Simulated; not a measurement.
The cell whose phonons are given is a generated cell of WC: the first start was made by placing the elements on the sites of a structure type, and the end was not matched to a known phase here, so it may be hypothetical. Known forms of WC include space group No. 187.

Phonons of a relaxed structure of WC by density-functional perturbation theory (low response-accuracy setting, no LO–TO term) at Γ and zone-boundary points with q components 0 or ½ of the primitive reciprocal vectors. Calculation: r2SCAN (plane waves to 500 eV, PAW, scalar-relativistic). Γ-centred k-mesh 14×14×10, Fermi–Dirac smearing 0.05 eV. The values are rounded to 5 cm⁻¹; in metals and narrow-gap cells they move by 10 % and more with mesh and smearing.

```xyz
4
Lattice="1.4059 -3.8694 0.0000 1.4059 3.8694 0.0000 0.0000 0.0000 3.8341" Properties=species:S:1:pos:R:3 pbc="T T T"
C      1.4059    -0.8019     0.9585
C      1.4059     0.8019     2.8756
W      1.4059    -2.9850     0.9585
W      1.4059     2.9850     2.8756
```

Space group Cmcm (No. 63).

Are there soft modes? Where, and how strong?

It is dynamically unstable: imaginary modes at Γ (200i cm⁻¹).

Give the phonon wavenumbers.


```tsv
q	wavenumbers (cm⁻¹; i marks imaginary)
Γ	200i, 0 (×3), 60, 160, 220, 380, 425, 475, 585, 655
S (½, 0, 0)	60, 160, 190, 205, 215, 220, 445, 570, 575, 590, 615, 655
Y (½, ½, 0)	80, 110 (×2), 175, 185, 230, 290, 305, 425, 445, 665, 685
Z (0, 0, ½)	105 (×2), 115 (×2), 190 (×2), 500 (×2), 520 (×2), 600 (×2)
```

No spin polarisation in the result.
